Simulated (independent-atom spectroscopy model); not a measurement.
**Microprobe k-ratios of Zn₃P₂S₈**

Material: Zn₃P₂S₈, density 2.972 g/cm³ (from a DFT-relaxed cell). Simulated microprobe data: single-scattering Monte Carlo (8000 tracks, Dirac elastic cross sections, Joy-Luo stopping), k-ratios against notional pure-element standards, absorption on the way out, no fluorescence or Coster-Kronig feeding. H to Be give no line.

Beam 15 keV at normal incidence, take-off angle 52.5°.

```
 line  mass share (%)  k-ratio  k / mass fraction  escaping fraction  mean depth (nm)
Zn Kα            38.1    0.342               0.90               0.99              330
 P Kα            12.0    0.105               0.87               0.80              570
 S Kα            49.9    0.450               0.90               0.82              560
```

Run: 2.5 s of CPU time on 1 thread of Intel(R) Xeon(R) Processor @ 2.60GHz (shared host), peak memory 0.87 GiB. The time includes the standards where they had not yet been cached.
